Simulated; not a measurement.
ZrGe2P4:
```yaml
crystal:
  lattice:
    - [3.68538, 0.00000, 0.00000]
    - [-1.84269, 3.19163, 0.00000]
    - [0.00000, 0.00000, 46.00000]
  atoms:
    - { symbol: P, position: [0.33333, 0.66667, 0.39557] }
    - { symbol: Ge, position: [0.66667, 0.33333, 0.41743] }
    - { symbol: P, position: [0.66667, 0.33333, 0.46710] }
    - { symbol: Zr, position: [0.00000, 0.00000, 0.50000] }
    - { symbol: P, position: [0.33333, 0.66667, 0.53290] }
    - { symbol: Ge, position: [0.33333, 0.66667, 0.58257] }
    - { symbol: P, position: [0.66667, 0.33333, 0.60443] }
```
Free-standing layer in the xy plane with vacuum along z and no interaction between images.

Relaxed with r²SCAN+D4. Special points in fractions of this cell's reciprocal vectors: Γ (0.000, 0.000, 0.000); M (0.500, 0.000, 0.000); K (0.333, 0.333, 0.000).

Problem. List the band energies nearest the Fermi level at these points for plane-wave PAW r²SCAN+D4.

Solution. In eV from the Fermi level; about four levels below and three above (degenerate sets whole), none deeper than 8.9 eV; points with the same levels are listed once.

```csv
k,below,above
Γ,-1.69 -1.69 -1.56 -1.56 -1.41,0.50 0.62 0.62
M,-2.15 -1.42 -0.52 -0.29,1.13 1.42 2.12
K,-3.26 -1.90 -1.90 -1.82,1.57 1.57 2.20
```

Space group P-3m1 (MA2Z4 (octahedral core, outer Z over the far inner Z)-type). The layer was typed in or built on a layer type; whether it exists free-standing was not checked. The r²SCAN+D4 relaxation kept the symmetry of its start; its stability against distortions is not shown here. The run is not spin-polarised. Spin–orbit coupling is left out wherever it is not named.

Potentials: the later of the program's two PAW sets.
